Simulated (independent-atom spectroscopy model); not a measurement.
# X-ray reflectivity of InP / Zr / SrTiO₃

Model calculation of the specular X-ray reflectivity by Parratt recursion with Névot-Croce roughness and Henke factors; no beam divergence or background; θ is the grazing angle of incidence, not 2θ. Photon energy 17479.3 eV; layers from the top.

```csv
layer,density (g/cm³),thickness (nm),roughness of its top (nm)
InP,4.24,11.1,0.87
Zr,6.43,9.35,0.35
SrTiO₃,5.12,substrate,0.89
```

(θ (°), log₁₀ R): (0.070, -0.01), (0.090, -0.02), (0.110, -0.03), (0.130, -0.05), (0.150, -0.58), (0.170, -1.88), (0.190, -1.34), (0.210, -1.49), (0.230, -1.87), (0.250, -2.26), (0.270, -2.57), (0.290, -3.03), (0.310, -3.89), (0.330, -3.32), (0.350, -2.95), (0.370, -2.90), (0.390, -3.05), (0.410, -3.35), (0.430, -3.74), (0.450, -4.20), (0.470, -4.89), (0.490, -5.10), (0.510, -4.36), (0.530, -4.05), (0.550, -3.97), (0.570, -4.06), (0.590, -4.30), (0.610, -4.70), (0.630, -5.34), (0.650, -6.24), (0.670, -5.62), (0.690, -5.17), (0.710, -4.96), (0.730, -4.89), (0.750, -4.94), (0.770, -5.10), (0.790, -5.36), (0.810, -5.66), (0.830, -5.86), (0.850, -5.83)

The reflectivity stays below one half from 0.15° on. Away from its ends the grid shows 5 minima deeper than 0.02 in log₁₀ R, and log₁₀ R is -5.8 at 0.85°.
